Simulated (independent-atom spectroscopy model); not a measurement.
## X-ray reflectivity of Ru / In₂O₃ / Be / Si

Model calculation of the specular X-ray reflectivity by Parratt recursion with Névot-Croce roughness and Henke factors; no beam divergence or background; θ is the grazing angle of incidence, not 2θ. Photon energy 6930.3 eV; layers from the top.

```tsv
layer	density (g/cm³)	thickness (nm)	roughness of its top (nm)
Ru	10.74	5.03	0.77
In₂O₃	6.28	23.3	0.63
Be	1.81	13.1	0.55
Si	2.33	substrate	0.88
```

(θ (°), log₁₀ R): (0.080, -0.01), (0.110, -0.02), (0.140, -0.03), (0.170, -0.03), (0.200, -0.04), (0.230, -0.05), (0.260, -0.06), (0.290, -0.07), (0.320, -0.08), (0.350, -0.10), (0.380, -0.14), (0.410, -0.23), (0.440, -0.39), (0.470, -0.41), (0.500, -0.50), (0.530, -0.71), (0.560, -0.81), (0.590, -0.77), (0.620, -0.84), (0.650, -1.07), (0.680, -1.31), (0.710, -1.32), (0.740, -1.30), (0.770, -1.40), (0.800, -1.62), (0.830, -1.91), (0.860, -2.10), (0.890, -2.05), (0.920, -2.02), (0.950, -2.18), (0.980, -2.62), (1.010, -3.33), (1.040, -3.01), (1.070, -2.79), (1.100, -2.93), (1.130, -3.45), (1.160, -4.57), (1.190, -3.58), (1.220, -3.19), (1.250, -3.13), (1.280, -3.34), (1.310, -3.87), (1.340, -3.75), (1.370, -3.27), (1.400, -3.10), (1.430, -3.18), (1.460, -3.46), (1.490, -3.82), (1.520, -3.73), (1.550, -3.49), (1.580, -3.39), (1.610, -3.44), (1.640, -3.67), (1.670, -4.08), (1.700, -4.32), (1.730, -4.00), (1.760, -3.83), (1.790, -3.87), (1.820, -4.14), (1.850, -4.73)

The reflectivity stays below one half from 0.44° on. Away from its ends the grid shows 7 minima deeper than 0.02 in log₁₀ R, and log₁₀ R is -4.7 at 1.85°.
